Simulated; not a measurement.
Here is the system:

Bi₂Mo:
```
CELL_PARAMETERS angstrom
      5.31237     1.83827     0.00000
     -5.31237     1.83827     0.00000
     -4.14275     0.00000     7.22951
ATOMIC_POSITIONS crystal
  Mo 0.13904 0.86096 0.18429
  Mo 0.86096 0.13904 0.81571
  Bi 0.84186 0.15814 0.44807
  Bi 0.15814 0.84186 0.55193
  Bi 0.59507 0.40493 0.88534
  Bi 0.40493 0.59507 0.11466
```

This is the PBEsol-relaxed structure.

Q: All from plane-wave PAW PBEsol, unless another level is named. Estimate the formation energy from the elements (no fitted shifts).

A: 0.32 eV/atom.

Q: What about the density of states at the Fermi level?

A: 0.65 states/eV per atom (mean over ±0.08 eV).

Space group C2/m. The start of the workflow was typed in or built on a structure type; neither database checked (COD, Materials Project) lists it. Whether it is the stable phase at ambient conditions was not checked. The cell was relaxed with PBEsol under the symmetry of its start; whether a distortion lowers the energy is not shown. The run is not spin-polarised. The volume moved by -18 % from the start of the relaxation. Its formation energy is positive at this level, so the cell may be metastable or incomplete. The references are the lowest solids computed at this level, not always the standard phases. Spin–orbit coupling is left out wherever it is not named.

Potentials: the earlier of the program's two PAW sets. The files were generated under PBE; for other functionals the program regenerates the frozen cores, and for LDA and PBEsol the local potential too.
